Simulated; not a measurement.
FeBiO3 in space group P4mm (No. 99; Fe on 1a, Bi on 1b, O on 1a, O on 2c) at seven volumes, PBEsol (plane waves, PAW), shape and atoms relaxed at each. One row is withheld.

```json
[
 {"V (Å³/atom)": "11.739", "P (GPa)": "10.48"},
 {"V (Å³/atom)": "12.126", "P (GPa)": "?"},
 {"V (Å³/atom)": "12.513", "P (GPa)": "3.03"},
 {"V (Å³/atom)": "12.900", "P (GPa)": "0.00"},
 {"V (Å³/atom)": "13.287", "P (GPa)": "-2.56"},
 {"V (Å³/atom)": "13.674", "P (GPa)": "-4.69"},
 {"V (Å³/atom)": "14.061", "P (GPa)": "-6.43"}
]
```

Task: Fit the shown pressures and predict the withheld one.

Result: P = (3/2)B₀(x^(7/2) − x^(5/2))[1 + (3/4)(B′ − 4)(x − 1)] with x = (V₀/V)^(2/3). Least squares on the six rows gives V₀ = 12.901 Å³/atom, B₀ = 90.6 GPa, B′ = 4.32. At V = 12.126, x = 1.0422 and P = 6.42 GPa. The run itself gave 6.51 GPa.

The workflow started from a Materials Project entry (that database holds measured and hypothetical structures alike); the Crystallography Open Database copy checked does not list it. It is not the phase usual at ambient conditions (space group No. 161). The PBEsol relaxation kept the symmetry of its start, as lowered by the spin order; whether a distortion lowers the energy is not shown. Magnetic state: antiferromagnetic, chosen from 5 collinear starts compared on coarse meshes (ties went to the first, and starts can fall back to one state), not a proven ground state. No Hubbard U is applied. Spin–orbit coupling is left out wherever it is not named.

Potentials: the later of the program's two PAW sets.
